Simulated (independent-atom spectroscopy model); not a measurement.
# X-ray reflectivity of ZnO / Al₂O₃

Calculated: specular X-ray reflectivity by Parratt recursion with Névot-Croce roughness and Henke factors; no beam divergence or background; θ is the grazing angle of incidence, not 2θ. Photon energy 10000 eV; layers from the top.

```
layer  density (g/cm³)  thickness (nm)  roughness of its top (nm)
  ZnO             5.24             2.2                       0.73
Al₂O₃             3.95       substrate                       0.73
```

(θ (°), log₁₀ R): (0.100, -0.03), (0.150, -0.04), (0.200, -0.07), (0.250, -0.78), (0.300, -1.39), (0.350, -1.76), (0.400, -2.05), (0.450, -2.29), (0.500, -2.50), (0.550, -2.69), (0.600, -2.86), (0.650, -3.03), (0.700, -3.19), (0.750, -3.35), (0.800, -3.51), (0.850, -3.66), (0.900, -3.82), (0.950, -3.98), (1.000, -4.15), (1.050, -4.31), (1.100, -4.48), (1.150, -4.66), (1.200, -4.84), (1.250, -5.02), (1.300, -5.21), (1.350, -5.40), (1.400, -5.59), (1.450, -5.79), (1.500, -5.98), (1.550, -6.18), (1.600, -6.38), (1.650, -6.57), (1.700, -6.76), (1.750, -6.94), (1.800, -7.11), (1.850, -7.28), (1.900, -7.45), (1.950, -7.61), (2.000, -7.77), (2.050, -7.93)

The reflectivity stays below one half from 0.25° on. Away from its ends the grid shows no minima deeper than 0.02 in log₁₀ R, and log₁₀ R is -7.9 at 2.05°.
